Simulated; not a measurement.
# Data sheet: InMo2C (DFT)

InMo₂C:
```
InMo2C
1.0
    3.11243     0.00000     0.00000
   -1.55622     2.69545     0.00000
    0.00000     0.00000    13.95379
In Mo C
2 4 2
Cartesian
  0.00000   1.79696  10.46534
  1.55622   0.89848   3.48845
  0.00000   1.79696   1.12208
  1.55622   0.89848   8.09897
  1.55622   0.89848  12.83171
  0.00000   1.79696   5.85482
  0.00000   0.00000   0.00000
  0.00000   0.00000   6.97689
```

Space group P6_3/mmc (No. 194); conventional cell a = b = 3.1124 Å, c = 13.9538 Å, α = β = 90.00°, γ = 120.00°.

Method: r²SCAN in a plane-wave PAW code. The cell and atoms are relaxed at this level. Other levels are named where they apply.

### Cell and energy

```
Quantity                                                        Value
-----------------------------------------------------  --------------
Volume per atom                                              14.63 Å³
Density                                                    9.04 g/cm³
Formation energy from the elements (no fitted shifts)  -0.022 eV/atom
```

### Electronic structure

```
Item                                                                         Value
------------------------------------  --------------------------------------------
Electronic character                                             metallic (no gap)
Density of states at the Fermi level  0.62 states/eV per atom (mean over ±0.08 eV)
Gap with spin–orbit coupling                                       none (metallic)
```

### Mechanics

```
Quantity                                                                                       Result
--------------------------------------------  -------------------------------------------------------
Bulk modulus (Birch–Murnaghan fit)                                                            180 GPa
Pressure derivative B′                                                                            4.9
Elastic constants (relaxed ions, GPa)         C11 = 283, C12 = 99.6, C13 = 137, C33 = 313, C44 = 91.8
Mechanical stability                                           stable (all eigenvalues of C positive)
Hill bulk and shear moduli                                                           180 and 88.5 GPa
Young's modulus                                                                               228 GPa
Poisson's ratio                                                                                  0.29
Debye temperature from the elastic constants                                                    425 K
```

### Charges

```
Quantity                              Result
-------------  -----------------------------
Bader charges  In -0.13, Mo +0.81, C -1.49 e
```

The start of the workflow was typed in or built on a structure type; neither database checked (COD, Materials Project) lists it. Whether it is the stable phase at ambient conditions was not checked. The r²SCAN relaxation kept the symmetry of its start; its stability against distortions is not shown here. No spin polarisation was allowed. As this level gives no gap, shear constants depend on the k-mesh and smearing (Fermi–Dirac, 0.1 eV here). The references are the lowest solids computed at this level, not always the standard phases. Scalar-relativistic: spin–orbit coupling is off unless named, which matters more the heavier the elements.

Potentials: the earlier of the program's two PAW sets. The files were generated under PBE; for other functionals the program regenerates the frozen cores, and for LDA and PBEsol the local potential too.
